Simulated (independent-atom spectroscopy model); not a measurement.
Model calculation of the refractive index n = 1 − δ + i β from Henke atomic scattering factors, independent atoms; the tables cover 30 eV to 30 keV.

The intended calculation: Rb₂BaBr₄, density 4.08 g/cm³, photon energy 8047.8 eV.

**Question.** This was typed. What does the program do?

```yaml
formula: Rb2BaBr4
density: 4080   # g/cm3
photon_energy: 8047.8   # eV
```

**Answer.** It runs and returns δ = 1.106e-02, β = 7.304e-04. The density was typed in kg/m³, 1000 times too large, and δ and β scale with it. The sound input gives δ = 1.106e-05 and β = 7.304e-07.
